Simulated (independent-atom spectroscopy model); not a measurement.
Calculated for a thin film: kinematic factor at the mean atomic weight, Rutherford cross section in the laboratory frame with L'Ecuyer screening, area = atoms × cross section. Energy loss, isotope splitting and nuclear resonances are left out, resolution is ideal, and atoms about as light as the ion give no peak. Conditions: 1.5 MeV ⁴He ions, scattering angle 120°.

Question: Which composition gives this spectrum?

```
energy (keV)  relative intensity
        1271                50.7
        1310                75.2
        1335               100.0
```

In this model the signal per atom, relative to the largest, is 0.507 for the peak at 1271, 0.752 for the peak at 1310, 1.00 for the peak at 1335.

A. YGeRh
B. Y₃Ge₂Rh₂
C. Y₂GeRh₃
D. YGe₂Rh₄

Answer: A. Assignments: 1271 Ge, 1310 Y, 1335 Rh. Intensity over signal per atom gives Ge 50.7/0.507 ≈ 100, Y 75.2/0.752 ≈ 100, Rh 100.0/1.00 ≈ 100, in the ratio 1 : 1 : 1.
